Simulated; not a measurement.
ZnS:
```yaml
crystal:
  lattice:
    - [0.00000, 2.53112, 2.53112]
    - [2.53112, 0.00000, 2.53112]
    - [2.53112, 2.53112, 0.00000]
  atoms:
    - { symbol: S, position: [0.00000, 0.00000, 0.00000] }
    - { symbol: Zn, position: [0.50000, 0.50000, 0.50000] }
```

Relaxed with r²SCAN. Special points in fractions of this cell's reciprocal vectors: Γ (0.000, 0.000, 0.000); X (0.500, 0.000, 0.500); U (0.625, 0.250, 0.625); K (0.375, 0.375, 0.750); L (0.500, 0.500, 0.500); W (0.500, 0.250, 0.750).

Question: List the band energies nearest the valence-band maximum at these points for r²SCAN (plane waves, PAW).

Answer: In eV from the valence-band maximum; about four levels below and three above (degenerate sets whole), none deeper than 8.9 eV; … stands for higher levels left out; points with the same levels are listed once.

```tsv
k	below	above
Γ	-6.50 -6.50 -6.50 -0.64 -0.64 -0.64	2.67 …
X	-5.84 -5.44 -2.65 -2.65	0.13 5.78 …
U	-6.09 -4.63 -4.35 -1.80	2.22 7.44 …
L	-6.34 -6.34 -5.53 -0.11 -0.11	4.44 …
W	-5.97 -4.10 -4.10 -3.59	3.95 7.44 …
```

Space group Fm-3m (rock salt). This is a known high-pressure phase of the composition, computed here at zero pressure and temperature. Symmetry was held in the r²SCAN relaxation; whether a distortion lowers the energy is not shown.

Potentials: the later of the program's two PAW sets.
